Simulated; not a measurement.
Rb₂O (anti-fluorite)

```
CELL_PARAMETERS angstrom
      2.38578     1.37743     3.89718
     -2.38578     1.37743     3.89718
      0.00000    -2.75486     3.89718
ATOMIC_POSITIONS crystal
  Rb 0.25001 0.25001 0.25001
  Rb 0.74999 0.74999 0.74999
  O  0.00000 0.00000 0.00000
```

The slice is a {100} plane (indices of the conventional cell) through the point (0.750, 0.750, 0.750) (fractional), spanned by u = [1 0 -1] and v = [010] in vectors of this cell: u (4.77 Å) and v (4.77 Å, at 90° to u). It covers one period; positions are fractions (u, v).

Method: r2SCAN (plane waves to 500 eV, PAW, scalar-relativistic). k mesh 9×9×9. Near the nuclei the fields are pseudised (PAW); where an atom keeps semicore shells as valence, they peak there. Rb2O was relaxed with its symmetry unable to fall. The relaxation of Rb2O began in R-3m and ended in this group.

Q: Sketch the electrostatic potential energy of an electron, from the cell's mean on this plane as a map.

A: 
```
v \ u  0.00  0.15  0.30  0.45  0.60  0.75  0.90
-----  ----  ----  ----  ----  ----  ----  ----
0.90      x     x   4.8   7.3   6.9   2.2     x
0.80      x   0.2   4.7   4.6   4.8   4.1  <0.0
0.70    4.5   4.9   2.7     x  <0.0   4.1   4.8
0.60    7.4   6.1  <0.0     x     x   2.2   6.9
0.50    8.1   6.4     x     x     x   0.7   7.4
0.40    7.4   6.1  <0.0     x     x   2.2   6.9
0.30    4.5   4.9   2.7     x  <0.0   4.0   4.8
0.20      x   0.2   4.7   4.6   4.8   4.0  <0.0
0.10      x     x   4.8   7.3   6.9   2.2     x
0.00      x     x   4.5   7.9   7.4   0.7     x
```

Values: electrostatic potential energy of an electron, from the cell's mean, in eV. Points within 1 Å of a nucleus are blanked (x), as the pseudised field means little there. Values under 0 eV are set to 0. The zero, the cell's mean, hangs on the PAW cores.
